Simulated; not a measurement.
## Contact hyperfine fields in Na2NbF6

Cell: a Materials Project structure (computed, not necessarily an observed phase), ions relaxed with PBE at fixed cell.

```xyz
18
Lattice="4.9887 0.0000 0.0000 0.0000 4.9887 0.0000 0.0000 0.0000 10.2595" Properties=species:S:1:pos:R:3 pbc="T T T"
Na    0.0000    0.0000    3.4136
Na    2.4943    2.4943    8.5433
Na    0.0000    0.0000    6.8459
Na    2.4943    2.4943    1.7162
Nb    0.0000    0.0000    0.0000
Nb    2.4943    2.4943    5.1297
F     3.4248    3.4248    6.6569
F     1.5639    1.5639    6.6569
F     3.4248    3.4248    3.6026
F     0.9305    4.0582    1.5271
F     4.0582    0.9305    1.5271
F     4.0582    0.9305    8.7323
F     1.3768    1.3768    0.0000
F     1.1175    3.8712    5.1297
F     3.8712    1.1175    5.1297
F     3.6119    3.6119    0.0000
F     1.5639    1.5639    3.6026
F     0.9305    4.0582    8.7323
```

Atom numbers follow the list; atoms alike are taken as one site, whose name carries the number of the first.

Computed with an electronic-structure code: DFT, PBE, plane waves and PAW, scalar-relativistic, collinear spin, 420 eV cutoff, Γ-centred 5×5×3 k-points, Fermi–Dirac smearing 0.02 eV. Start moments as typed (μB): 1 on each Nb, none on the rest.

B_c = (2μ₀/3)μB(ρ↑ − ρ↓), with the spin density averaged over the Thomson radius around the nucleus, 7.77 T per e/Å³, positive along the up direction of the run. The valence column is what the valence and semicore waves of the PAW files give as listed; the rest comes from solving these waves and the inner shells again in each spin's potential.

Task: What moments and contact fields does each site carry?

Result: The cell's net moment is 2.00 μB; the site moments, counted in spheres around the atoms, add up to 1.10 μB, and the difference lies between the spheres. One atom of each set is listed.

```
site  atom  m (μB)  B_c (T)  valence column (T)  rest (T)
  Na     1    0.00      0.4                 0.4       0.0
  Nb     5    0.46    -13.0                -9.0      -4.1
  F7     7    0.03      0.2                 0.5      -0.4
 F13    13   -0.01      0.0                -0.2       0.1
```

All moments on Nb are parallel here, as they were started; many such compounds order antiparallel, where fields on atoms that lie between magnetic neighbours largely cancel. The magnetic order is the one that the run reached from its start moments, not necessarily the measured one. Spin–orbit coupling is left out, which matters on Nb. Semilocal functionals underestimate core polarisation, so for a given moment the contact field on a magnetic ion comes out too small, by up to a factor of two. Orbital and dipolar fields are left out; they are small for half-filled shells and for d³ or d⁸ ions in regular octahedra, but can rival the contact field on other open-shell ions. Fields under about 2 T can be off by more than a tenth.

The relaxation (3 steps) took 2.2 min of wall time (2.2 min of CPU time) and 0.85 GiB at its peak, on 1 thread of Arm Neoverse V1 (aarch64; 8 cores open to the job, memory cap 3.0 GiB, no GPU), a shared host with a load of 0.5 a core.
